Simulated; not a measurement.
One crystal and one scan (frozen-phonon scan) at two levels, PBE (plane waves to 420 eV, PAW, scalar-relativistic) and PBEsol (plane waves to 420 eV, PAW, scalar-relativistic), each from its own relaxed cell and on its own mesh. The cell shown is that of PBE.

hypothetical TaAs (CsCl type)

```yaml
crystal:
  lattice:
    - [6.42904, 0.00000, 0.00000]
    - [0.00000, 3.21452, 0.00000]
    - [0.00000, 0.00000, 3.21452]
  atoms:
    - { symbol: Ta, position: [0.00000, 0.00000, 0.00000] }
    - { symbol: Ta, position: [0.50000, 0.00000, 0.00000] }
    - { symbol: As, position: [0.25000, 0.50000, 0.50000] }
    - { symbol: As, position: [0.75000, 0.50000, 0.50000] }
```

A phonon eigenvector at X = (0.5, 0.0, 0.0) is frozen into this cell: atom i moves by Q times the vector below, so Q is the largest atomic displacement, in Å. The cell is held. (q is in reciprocal vectors of the primitive cell; the cell shown is doubled to hold the pattern.)

```csv
atom,x,y,z
As3,1.000,0.000,0.000
As4,-1.000,0.000,0.000
```

Atoms not listed stay in place.

Spin-orbit coupling is left out, though Ta is heavy. TaAs is run without spin polarisation. TaAs was placed on the CsCl prototype; in this space group it isn't among the measured cells at hand, so it is a hypothetical phase, unless it forms under other conditions. TaAs was relaxed with its symmetry unable to fall. With partly filled bands, energies and forces of such displacements shift with the k mesh and the smearing. Percentages come from the unrounded values. Both scans cover Q from -0.100 to 0.100 Å.

Results of PBE:

| Item | Value |
|---|---|
| Lattice constant a (Å) | 3.215 |
| Energy at Q = 0.100 Å (meV/cell) | 117 |
| Harmonic wavenumber from the curvature (finite differences) (cm⁻¹ (negative: imaginary)) | 205 |
| Space group of the distorted cell | P4/mmm (No. 123), lowered from Pm-3m |
| Symmetry of the curve | even: the same for both signs |
| Shape of the curve | a single well with its minimum at or next to zero displacement |

Question: Estimate the PBEsol values.

Answer: 
```
quantity                                                                                  PBEsol     PBE − PBEsol
----------------------------------------------------------------------------------------  ------  ---------------
Lattice constant a (Å)                                                                     3.178  +0.037 (+1.1 %)
Energy at Q = 0.100 Å (meV/cell)                                                             127       -10 (-8 %)
Harmonic wavenumber from the curvature (finite differences) (cm⁻¹ (negative: imaginary))     214        -9 (-4 %)
```

PBE gives the higher value for: lattice constant a. PBE gives the lower value for: energy at Q = 0.100 Å; harmonic wavenumber from the curvature. Both give the same space group of the distorted cell: P4/mmm (No. 123), lowered from Pm-3m. Neither level is exact: the differences show how much the result hangs on the functional.

(A displaced cell: forces are minus the slopes of the energy, force constants its curvatures, and phonons follow from these.)
